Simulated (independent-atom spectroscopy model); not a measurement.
**KRb₂CrF₆: calculated X-ray and electron spectroscopy data**

Density 3.644 g/cm³ (from a cell in the Crystallography Open Database); formula mass 376 g/mol; mass fractions K 10.4 %, Rb 45.5 %, Cr 13.8 %, F 30.3 %.

**Electron mean free paths.** Calculated: TPP-2M for λ, Dirac partial waves of free atoms for elastic scattering, and the effective attenuation length L = λ(1 − 0.738 ω), ω being the single-scattering albedo. The TPP-2M gap parameter is set to 0, which shortens the paths if the solid is an insulator. Both formulas are extrapolated above 2 keV.

TPP-2M valence count per formula unit: 51; free-electron plasmon energy 20.2 eV.

```csv
energy (eV),inelastic λ (nm),elastic (nm),transport (nm),albedo,attenuation length (nm)
400,1.09,0.849,3.17,0.256,0.886
500,1.28,0.964,4.06,0.239,1.05
867,1.91,1.34,8.17,0.190,1.65
1000,2.13,1.46,9.86,0.178,1.85
1400,2.77,1.81,15.8,0.150,2.47
2000,3.68,2.30,26.3,0.123,3.35
3000,5.12,3.04,48.3,0.096,4.76
5000,7.82,4.40,107,0.068,7.42
```

**X-ray fluorescence.** Simulated primary fluorescence of a thick homogeneous sample (Sherman equation, xraylib cascade cross sections); no secondary enhancement or detector response. Only a fixed set of main lines is modelled (Kα, Kβ; from Sc Lℓ, Lη, Lα, Lβ1-4,6,15, Lγ1-3; from Gd Mα and Mβ, which are rough), and Siegbahn partners within 80 eV are merged at their weighted mean. Lines under 1 keV or 0.3 % are left out.

Conditions: 17.479 keV photons, incidence 60°, take-off 40° from the surface.

```tsv
energy (keV)	assignment	relative intensity	depth (μm)
5.412	Cr Kα1,2	1.2	7.3
13.375	Rb Kα1,2	100.0	30
14.958	Rb Kβ1,3	17.6	34
15.185	Rb Kβ2	2.0	35
```

The depth is the 1/e sampling depth of each line in this geometry.

**Photoelectron survey.** Simulated without chemical shifts from Dirac-Slater cross sections, dipole angular factors and TPP-2M paths; analyser transmission is flat. The TPP-2M gap parameter is set to 0, which shortens the paths if the solid is an insulator. At this photon energy non-dipole terms are ignored and TPP-2M is extrapolated. Listed are full shells bound by more than 14 eV, with kinetic energy above 150 eV and area above 1 % of the strongest (a doublet is listed only if both partners pass the cuts on binding and kinetic energy, and then whole if its stronger partner passes 1 %); Auger lines and the 2s levels of N, O and F are left out, and shallow levels are bands in real solids.

Conditions: photon energy 2984.3 eV, 54.7° between source and analyser.

```csv
binding energy (eV),assignment,relative intensity
15.3,Rb 4p3/2,2.5
16.3,Rb 4p1/2,1.4
30.5,Rb 4s,2.1
42.2,Cr 3p,2.6
74.1,Cr 3s,2.2
112.0,Rb 3d5/2,7.0
113.0,Rb 3d3/2,4.9
239.1,Rb 3p3/2,23.4
248.7,Rb 3p1/2,12.5
294.6,K 2p3/2,4.3
297.3,K 2p1/2,2.2
326.7,Rb 3s,14.2
378.6,K 2s,7.2
574.1,Cr 2p3/2,12.9
583.8,Cr 2p1/2,6.7
685.4,F 1s,49.6
696.0,Cr 2s,12.8
1804.0,Rb 2p3/2,100.0
1864.0,Rb 2p1/2,51.2
2065.0,Rb 2s,32.8
```

**Electron-excited X-ray lines.** Simulated for a thin foil from relativistic binary-encounter-Bethe cross sections with tabulated yields, Coster-Kronig feeding and branching; no absorption or detector response. Only a fixed set of main lines is modelled (Kα, Kβ; from Sc Lℓ, Lη, Lα, Lβ1-4,6,15, Lγ1-3; from Gd Mα and Mβ, which are rough), and Siegbahn partners within 80 eV are merged at their weighted mean. Lines under 0.5 % are left out.

Conditions: 200 keV beam, spectrum up to 20 keV.

| energy (keV) | assignment | relative intensity |
| --- | --- | --- |
| 0.500 | Cr Lℓ | 2.4 |
| 0.510 | Cr Lη | 0.72 |
| 0.572 | Cr Lα1,2 | 15.2 |
| 0.581 | Cr Lβ1 | 4.8 |
| 0.652 | Cr Lβ3,4 | 1.1 |
| 0.677 | F Kα1,2 | 100.0 |
| 1.482 | Rb Lℓ | 2.5 |
| 1.542 | Rb Lη | 0.92 |
| 1.694 | Rb Lα1,2 | 60.2 |
| 1.752 | Rb Lβ1 | 25.8 |
| 1.823 | Rb Lβ3,4 | 3.6 |
| 3.313 | K Kα1,2 | 28.5 |
| 3.590 | K Kβ1,3 | 3.3 |
| 5.412 | Cr Kα1,2 | 29.9 |
| 5.947 | Cr Kβ1,3 | 3.8 |
| 13.375 | Rb Kα1,2 | 37.3 |
| 14.958 | Rb Kβ1,3 | 5.8 |
| 15.185 | Rb Kβ2 | 0.66 |
